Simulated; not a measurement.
Ga3Sn under strains and displacements

Theory: DFT PBEsol, scalar-relativistic, plane waves, PAW.

Cutoff 420 eV; k points 10×10×10 on the computed 4-atom cell (Γ-centred); Gaussian smearing, width 0.10 eV; no spin polarisation.

Reference cell:

```
Ga Sn
1.0
     4.37524    0.00000    0.00000
     0.00000    4.37524    0.00000
     0.00000    0.00000    4.37524
Ga Sn
3 1
Cartesian
  0.0000 2.1876 2.1876
  2.1876 0.0000 2.1876
  2.1876 2.1876 0.0000
  0.0000 0.0000 0.0000
```

Each variant moves atoms of this cell by the vectors given, if any (Å), and then applies a symmetric strain (tensor components, Cartesian axes). The reference cell isn't relaxed at this level. Energies are per atom at zero smearing, counted from the lowest variant. Pressure is positive in compression.

1. strain (xx yy zz yz xz xy, %) -1.90 -1.90 -1.90 0.00 0.00 0.00
2. strain (xx yy zz yz xz xy, %) 0.08 0.08 0.08 0.00 0.00 0.00
3. strain (xx yy zz yz xz xy, %) -3.33 -3.33 -3.33 0.00 0.00 0.00

```csv
result,ΔE (meV/atom),P (GPa)
A,3.0,-1.97
B,0.0,1.34
C,15.2,4.44
```

(1) Which variant gave which result?

Results:

(1) A is 2, B is 1, C is 3. The pressure falls as the cell grows: from the smallest volume to the largest the variants are 3, 1, 2.

Cost: 3 timed runs behind this (PBEsol single point; inputs of 4 atoms) needed 4.5 to 5.7 s of wall time each, on one thread (processor not recorded). Launch command: `dft run input.yaml --threads 1 --pin off --max-ram 1331MiB --backend cpu --events-out ev --progress --plain --runs-dir out`. The program was a development build.
